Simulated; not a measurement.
Q: ZrCl2 in space group R3m (No. 160; Zr on 3a, Cl on 3a, Cl on 3a) is relaxed with LDA in a plane-wave PAW code. What lattice parameters of the conventional cell result?

A: a = 3.335 Å, c = 18.876 Å.

Q: Give the free coordinates with the occupied sites.

A: In one choice of origin and axes:

```
atom  site  symmetry       x       y       z
----  ----  --------  ------  ------  ------
Zr      3a        3m  0.0000  0.0000  0.9999
Cl      3a        3m  0.0000  0.0000  0.5777
Cl      3a        3m  0.0000  0.0000  0.7555
```

Q: Is it a metal or does it have a gap at this level?

A: A gap of 0.79 eV, indirect.

The workflow started from a Materials Project entry (that database holds measured and hypothetical structures alike); the Crystallography Open Database files this formula in space group No. 160, but the cells were not matched. Its standing as an ambient phase is unchecked. The LDA relaxation kept the symmetry of its start; of distortions, only those at the zone centre were tested. The run is not spin-polarised. A crystal of weakly bound layers computed without a dispersion correction: the cell and the soft elastic constants depend strongly on that. Spin–orbit coupling is left out wherever it is not named.

Potentials: the later of the program's two PAW sets.
